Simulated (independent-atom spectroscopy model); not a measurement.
**Ion backscattering of BaPr₂O₄**

Material: BaPr₂O₄, density 6.51 g/cm³ (from a DFT-relaxed cell). Calculated for a thin film: kinematic factor at the mean atomic weight, Rutherford cross section in the laboratory frame with L'Ecuyer screening, area = atoms × cross section. Energy loss, isotope splitting and nuclear resonances are left out, resolution is ideal, and atoms about as light as the ion give no peak.

Conditions: 2 MeV ⁴He ions, scattering angle 170°.

| energy (keV) | assignment | relative intensity | kinematic factor | cross section (b/sr) |
| --- | --- | --- | --- | --- |
| 725 | O | 3.3 | 0.3625 | 0.0741 |
| 1781 | Ba | 45.1 | 0.8907 | 4.08 |
| 1787 | Pr | 100.0 | 0.8933 | 4.52 |

Question: How do the shares of the listed intensity compare with the atomic fractions?

Answer: Pr: 67.4 % of the intensity, 28.6 % of the atoms; Ba: 30.4 % of the intensity, 14.3 % of the atoms; O: 2.2 % of the intensity, 57.1 % of the atoms. The Rutherford cross section grows roughly as Z².
